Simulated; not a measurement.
BeSe:
Space group F-43m (No. 216); a = 5.081 Å, b = 5.081 Å, c = 5.081 Å, α = 90.00°, β = 90.00°, γ = 90.00°

| atom | site | symmetry | x | y | z |
|---|---|---|---|---|---|
| Be | 4a | -43m | 0.0000 | 0.0000 | 0.0000 |
| Se | 4c | -43m | 0.2500 | 0.2500 | 0.2500 |
(The calculation used a cell of 2 atoms; values per cell refer to that cell.)

Relaxed with LDA.

Task: Decompose the optical modes at the zone centre into irreducible representations, and say which are infrared and Raman allowed.

Result: Point group -43m: Γ_opt = T2. Infrared: T2. Raman: T2.

Task: Assign frequencies (DFPT, the unnamed program at the LDA level (PAW); without the LO–TO term).

Result: T2 522 cm⁻¹.

The cell was relaxed with LDA under the symmetry of its start; phonons on a q-mesh show no instability.

Potentials: the earlier of the program's two PAW sets. The files were generated under PBE; for other functionals the program regenerates the frozen cores, and for LDA and PBEsol the local potential too.
